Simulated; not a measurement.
**In: computed property card**

In:
```cif
data_In8
_chemical_formula_sum 'In8'
_space_group_name_H-M_alt 'Fd-3m :1'
_space_group_IT_number 227
_space_group_name_Hall 'F 4d 2 3 -1d'
_cell_length_a 6.56573
_cell_length_b 6.56573
_cell_length_c 6.56573
_cell_angle_alpha 90.000
_cell_angle_beta 90.000
_cell_angle_gamma 90.000
loop_
_atom_site_label
_atom_site_type_symbol
_atom_site_symmetry_multiplicity
_atom_site_Wyckoff_symbol
_atom_site_fract_x
_atom_site_fract_y
_atom_site_fract_z
_atom_site_occupancy
In1 In 8 b 0.50000 0.50000 0.50000 1
```
(The calculation used a cell of 2 atoms; values per cell refer to that cell.)

Space group Fd-3m (No. 227), diamond; conventional cell a = 6.5657 Å, b = 6.5657 Å, c = 6.5657 Å, α = 90.00°, β = 90.00°, γ = 90.00°.

Method: DFT-PBEsol with PAW potentials. Geometry: relaxed at this level of theory. Other levels are named where they apply.

Cell and energy:

```
Item                 Result
---------------  ----------
Volume per atom    35.38 Å³
Density          5.39 g/cm³
```

Electronic structure:

```
Property                                                                     Value
------------------------------------  --------------------------------------------
Electronic character                                             metallic (no gap)
Density of states at the Fermi level  0.79 states/eV per atom (mean over ±0.08 eV)
Gap with spin–orbit coupling                                       none (metallic)
```

Mechanics:

```
Item                                                                   Result
-------------------------------------  --------------------------------------
Bulk modulus (Birch–Murnaghan fit)                                   27.4 GPa
Pressure derivative B′                                                    5.1
Elastic constants (relaxed ions, GPa)     C11 = 19.7, C12 = 31.8, C44 = -14.4
Mechanical stability                   unstable (C has a negative eigenvalue)
```

Phonons:

```
Item                                           Result
-----------------------------  ----------------------
Highest zone-centre frequency               126 cm^-1
Zone-centre stability          no imaginary mode at Γ
```

The start of the workflow was typed in or built on a structure type; neither database checked (COD, Materials Project) lists it. It is not the phase usual at ambient conditions (space group No. 139). The PBEsol relaxation kept the symmetry of its start. The volume moved by -16 % from the start of the relaxation. As this level gives no gap, shear constants depend on the k-mesh and smearing (Fermi–Dirac, 0.1 eV here). As this level gives no gap, phonon frequencies hold no LO–TO term and depend on the k-mesh and smearing (Fermi–Dirac, 0.1 eV here). Spin–orbit coupling is left out wherever it is not named.

Potentials: the earlier of the program's two PAW sets. The files were generated under PBE; for other functionals the program regenerates the frozen cores, and for LDA and PBEsol the local potential too.
